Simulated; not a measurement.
ZnO:
```xyz
8
Lattice="3.3820 0.0000 0.0000 -1.6910 2.9289 0.0000 0.0000 0.0000 41.0000" Properties=species:S:1:pos:R:3 pbc="T T F"
Zn     0.0000     1.9526    16.9813
O      1.6910     0.9763    16.9287
O      0.0000     1.9526    19.3131
Zn     1.6910     0.9763    19.2969
Zn     0.0000     1.9526    21.7031
O      1.6910     0.9763    21.6869
O      0.0000     1.9526    24.0713
Zn     1.6910     0.9763    24.0187
```
The layer is periodic in x and y and isolated along z.

Relaxed with PBE. Special points in fractions of this cell's reciprocal vectors: Γ (0.000, 0.000, 0.000); M (0.500, 0.000, 0.000); K (0.333, 0.333, 0.000).

List the band energies nearest the valence-band maximum at these points for DFT-PBE with PAW potentials.

In eV from the valence-band maximum; about four levels below and three above (degenerate sets whole), none deeper than 8.9 eV; … stands for higher levels left out; points with the same levels are listed once.

```
k                    below           above
-  -----------------------  --------------
Γ    -0.07 -0.07 0.00 0.00  1.23 2.20 3.57
M  -1.43 -0.92 -0.85 -0.46               …
K  -1.21 -1.21 -0.45 -0.45               …
```

Space group P-3m1. The layer was typed in or built on a layer type; whether it exists free-standing was not checked. Symmetry was held in the PBE relaxation; whether a distortion lowers the energy is not shown.

Potentials: the later of the program's two PAW sets.
